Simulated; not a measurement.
The calculation used an electronic-structure code, DFT PBE, scalar-relativistic, plane waves, PAW. Settings: cutoff 420 eV, Γ-centred meshes spaced at most about 0.3 Å⁻¹, and about 0.25 Å⁻¹ or finer for metals (2π included), Gaussian smearing. No spin polarisation.

All energies are static (0 K, no zero-point motion).

Two relaxed structures of LaTaO:

A.

Space group P-6m2 (No. 187). a = 3.479 Å, b = 3.479 Å, c = 6.015 Å, α = 90.00°, β = 90.00°, γ = 120.00°
```tsv
atom	site	symmetry	x	y	z
La	1a	-6m2	0.0000	0.0000	0.0000
Ta	1f	-6m2	0.6667	0.3333	0.5000
O	1d	-6m2	0.3333	0.6667	0.5000
```

B.

Space group P4/nmm:1 (No. 129). a = 4.553 Å, b = 4.553 Å, c = 5.990 Å, α = 90.00°, β = 90.00°, γ = 90.00°
```tsv
atom	site	symmetry	x	y	z
La	2a	-4m2	0.0000	0.0000	0.0000
Ta	2c	4mm	0.5000	0.0000	0.5340
O	2c	4mm	0.5000	0.0000	0.8631
```

Question: Which is lower in energy, and by how much?

Answer: B is lower, by 0.35 eV/atom. A has space group P-6m2 (No. 187), 21.0 Å³/atom and no gap on its mesh; B has space group P4/nmm (No. 129), 20.7 Å³/atom and no gap. Counting O atoms around La and Ta (those within 1.25 times the shortest such distance or 1.15 times the sum of covalent radii; the shortest distance is added where it is long for a bond), A has La 6 from 3.6 Å, Ta 3 and B has La 4, Ta 1. In A, around La lie 6 La at 3.48 Å, 6 O at 3.62 Å and 6 Ta at 3.62 Å; around Ta lie 3 O at 2.01 Å, 6 Ta at 3.48 Å and 6 La at 3.62 Å; O has 3 Ta at 2.01 Å, 6 O at 3.48 Å and 6 La at 3.62 Å. In B, La has 4 O at 2.42 Å, 4 La at 3.22 Å, 4 Ta at 3.60 Å, 4 Ta at 3.93 Å and 4 La at 4.55 Å; around Ta lie 1 O at 1.97 Å, 4 Ta at 3.25 Å, 4 La at 3.60 Å and 4 La at 3.93 Å; O is surrounded by 1 Ta at 1.97 Å and 4 La at 2.42 Å. Both come from invented guesses. The lowest form computed isn't among them: it has space group P4/nmm (No. 129), 23.1 Å³/atom and lies 229 meV/atom below the best shown.

Spin–orbit coupling, which can matter for Ta, is left out. Cells relaxed within their symmetry can be saddle points. Some candidate types were left out of the draw beforehand, so a known form may be missing.
